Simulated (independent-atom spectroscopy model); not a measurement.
# X-ray reflectivity of GaN / SrTiO₃

Model calculation of the specular X-ray reflectivity by Parratt recursion with Névot-Croce roughness and Henke factors; no beam divergence or background; θ is the grazing angle of incidence, not 2θ. Photon energy 17479.3 eV; layers from the top.

```csv
layer,density (g/cm³),thickness (nm),roughness of its top (nm)
GaN,5.82,10.3,0.34
SrTiO₃,5.12,substrate,0.75
```

| θ (°) | log₁₀ R |
| --- | --- |
| 0.09 | -0.03 |
| 0.13 | -0.06 |
| 0.17 | -0.68 |
| 0.21 | -1.42 |
| 0.25 | -2.00 |
| 0.29 | -2.19 |
| 0.33 | -2.38 |
| 0.37 | -2.68 |
| 0.41 | -2.99 |
| 0.45 | -3.15 |
| 0.49 | -3.23 |
| 0.53 | -3.38 |
| 0.57 | -3.60 |
| 0.61 | -3.79 |
| 0.65 | -3.89 |
| 0.69 | -3.97 |
| 0.73 | -4.11 |
| 0.77 | -4.28 |
| 0.81 | -4.41 |
| 0.85 | -4.50 |
| 0.89 | -4.59 |
| 0.93 | -4.71 |
| 0.97 | -4.84 |
| 1.01 | -4.96 |
| 1.05 | -5.05 |
| 1.09 | -5.15 |
| 1.13 | -5.26 |
| 1.17 | -5.37 |
| 1.21 | -5.48 |
| 1.25 | -5.58 |
| 1.29 | -5.68 |
| 1.33 | -5.78 |
| 1.37 | -5.89 |
| 1.41 | -5.99 |
| 1.45 | -6.10 |
| 1.49 | -6.20 |
| 1.53 | -6.30 |
| 1.57 | -6.41 |
| 1.61 | -6.51 |
| 1.65 | -6.62 |
| 1.69 | -6.72 |
| 1.73 | -6.83 |
| 1.77 | -6.94 |
| 1.81 | -7.05 |
| 1.85 | -7.15 |
| 1.89 | -7.26 |
| 1.93 | -7.37 |
| 1.97 | -7.48 |
| 2.01 | -7.60 |
| 2.05 | -7.71 |
| 2.09 | -7.82 |
| 2.13 | -7.93 |
| 2.17 | -8.05 |
| 2.21 | -8.17 |
| 2.25 | -8.28 |
| 2.29 | -8.40 |
| 2.33 | -8.52 |
| 2.37 | -8.64 |
| 2.41 | -8.76 |
| 2.45 | -8.88 |

The reflectivity stays below one half from 0.17° on. Away from its ends the grid shows no minima deeper than 0.02 in log₁₀ R, and log₁₀ R is -8.9 at 2.45°.
